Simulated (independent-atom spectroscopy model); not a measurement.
**YAlSi: ion backscattering**

Material: YAlSi, density 4.072 g/cm³ (from a cell in the Crystallography Open Database). Simulated ion backscattering from a thin film (Rutherford cross sections with L'Ecuyer screening, mean atomic weights, no energy loss or resonances); ideal resolution, and atoms about as light as the ion give no peak.

Conditions: 3 MeV ⁷Li ions, scattering angle 170°.

| energy (keV) | assignment | relative intensity | kinematic factor | cross section (b/sr) |
| --- | --- | --- | --- | --- |
| 1043 | Al | 9.8 | 0.3476 | 0.193 |
| 1089 | Si | 11.5 | 0.3630 | 0.227 |
| 2192 | Y | 100.0 | 0.7306 | 1.96 |
